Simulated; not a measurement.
LaN (rock salt)

```
LaN
1.0
    0.00000     2.65522     2.65522
    2.65522     0.00000     2.65522
    2.65522     2.65522     0.00000
La N
1 1
Direct
  0.50000   0.50000   0.50000
  0.00000   0.00000   0.00000
```

The slice is a {110} plane (indices of the conventional cell) through the point (0.500, 0.500, 0.500) (fractional), spanned by u = [100] and v = [1 -1 -1] in vectors of this cell: u (3.76 Å) and v (5.31 Å, at 90° to u). It covers one period; positions are fractions (u, v).

Calculation: PBE (plane waves to 420 eV, PAW, scalar-relativistic). k mesh 15×15×15. Near the nuclei the fields are pseudised (PAW); where an atom keeps semicore shells as valence, they peak there. At this level the bands of LaN touch or barely overlap. LaN is run without spin polarisation. LaN was relaxed with its symmetry unable to fall. The relaxation of LaN began in P3_121 and ended in this group.

**Question.** What is the ELF at the density minimum of the shortest La–N line in this plane (2.66 Å)?

**Answer.** 0.2.

**Question.** What is the valence density on the shortest La–N line in this plane (2.66 Å), at its minimum between the atoms?

**Answer.** 0.29 e/Å³.

**Question.** Sketch the electron localisation function (ELF) on this plane as a map.

**Answer.** 
```
|xxx#@@@*:      :*@@@#xx|
|xxx%@@%+.      .+%@@%xx|
|x#%@@@#=.      .=#@@@%#|
|@@@@@%*:        :*%@@@@|
|@@@@%*-.        .-*%@@@|
|%%#*+-.          .:+*#%|
|==-:.              .:-=|
|....                ...|
|::::....        ....:::|
|++++==-:.      .:-==+++|
|%%%%#*+=:.    .:=+*#%%%|
|@@@@%%*+-.    .-+*%%@@@|
|x@@@@%#+-.    .-+#%@@@@|
|xxx@@@%*-.    .-*%@@@xx|
|xxx@@@%*-.    .-*%@@@xx|
|xxxx@@%*-.    .-*%@@xxx|
|xxx@@@%*-.    .-*%@@@xx|
|xxx@@@%*-.    .-*%@@@xx|
|x@@@@%#+-.    .-+#%@@@@|
|@@@@%%*+-.    .-+*%%@@@|
|%%%%#*+=:.    .:=+*#%%%|
|++++==-:.      .:-==+++|
|::::....        ....:::|
|....                ...|
|==-:.              .:-=|
|%%#*+:.          .-+*#%|
|@@@@%*-.        .-*%@@@|
|@@@@@%*:        :*%@@@@|
|x#%@@@#=.      .=#@@@%#|
|xxx%@@%+.      .+%@@%xx|
|xxx#@@@*:      :*@@@#xx|
|xxxx@@@*:      :*@@@xxx|
```
Scale: ten equal steps from 0.05 (start of ' ') to 0.86 (end of '@'), in the order ' .:-=+*#%@'. Values: electron localisation function (ELF). The map has 23 points along u (one character each, u = 0 at the left) and 32 along v (v = 0 in the bottom row). Points within 0.5 Å of a nucleus are blanked (x), as the pseudised field means little there.
